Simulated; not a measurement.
TaAl:
```xyz
2
Lattice="2.8072 0.0000 0.0000 0.0000 2.8072 0.0000 0.0000 0.0000 4.1549" Properties=species:S:1:pos:R:3 pbc="T T T"
Ta     0.0000     0.0000     0.0000
Al     1.4036     1.4036     2.0774
```

Relaxed with PBEsol. Special points in fractions of this cell's reciprocal vectors: Γ (0.000, 0.000, 0.000); X (0.000, 0.500, 0.000); M (0.500, 0.500, 0.000); Z (0.000, 0.000, 0.500); R (0.000, 0.500, 0.500); A (0.500, 0.500, 0.500).

### Question
List the band energies nearest the Fermi level at these points for PBEsol in a plane-wave PAW code.

### Answer
In eV from the Fermi level; about four levels below and three above (degenerate sets whole), none deeper than 8.9 eV; points with the same levels are listed once.

```tsv
k	below	above
Γ	-3.81 -2.57 -0.83	2.87 2.87 5.36
X	-5.78 -4.75 -3.35 -1.71	1.75 3.74 4.71
M	-1.41 -1.41 -0.66 -0.66	4.82 5.38 7.84
Z	-7.90 -7.16 -2.40 -0.35	2.16 2.16 5.40
R	-6.19 -3.23 -3.17 -1.20	0.85 1.84 3.24
A	-4.48 -3.50 -3.50	1.06 2.26 2.47
```

Space group P4/mmm (L1₀ or tetragonal B2). The start of the workflow was typed in or built on a structure type; neither database checked (COD, Materials Project) lists it. Whether it is the stable phase at ambient conditions was not checked. The PBEsol relaxation kept the symmetry of its start. At this level the shear constant C66 comes out slightly negative (about -3 GPa), too near zero on a single k-mesh to settle whether the phase is mechanically stable. The run is not spin-polarised. Spin–orbit coupling is left out wherever it is not named.

Potentials: the later of the program's two PAW sets.
